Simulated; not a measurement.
An input:

Input:
```yaml
crystal:
  lattice:
    - [1.52664, -4.64204, 0.0]
    - [1.52664, 4.64204, 0.0]
    - [0.0, 0.0, 3.83154]
  atoms:
    - { symbol: Al, position: [0.639, 0.361, 0.25] }
    - { symbol: Ru, position: [0.918, 0.082, 0.25] }
    - { symbol: Al, position: [0.361, 0.639, 0.75] }
    - { symbol: Ru, position: [0.082, 0.918, 0.75] }
kpoints:
  mp_grid: { grid: [11, 11, 9] }
basis: { xc_grid: 2 }
hamiltonian:
  xc: pbe
  pseudopotentials: { paw: { folder: ./paw }, kind: paw }
scf:
  occupations: { method: gaussian, width: 0.1 }
relax:
  f_tol: 0.02
  max_steps: 150
  cell: {}
output: { eigenvalues: true }
```

Question: How many symmetry operations and irreducible k-points will the run report?

Answer: 8 operations, 180 of 1089 k-points.

Question: With a cutoff of 420 eV, how many plane waves at Γ?

Answer: 1075.

It took very roughly 2.3 core-minutes on shared server cores.

Space group Cmcm. The start of the workflow was typed in or built on a structure type; neither database checked (COD, Materials Project) lists it. COD files the formula under space group No. 221. Whether it is the stable phase at ambient conditions was not checked. Symmetry was held in the PBE relaxation; whether a distortion lowers the energy is not shown. No spin polarisation was allowed.

Potentials: the earlier of the program's two PAW sets.

The program is a plane-wave DFT code.
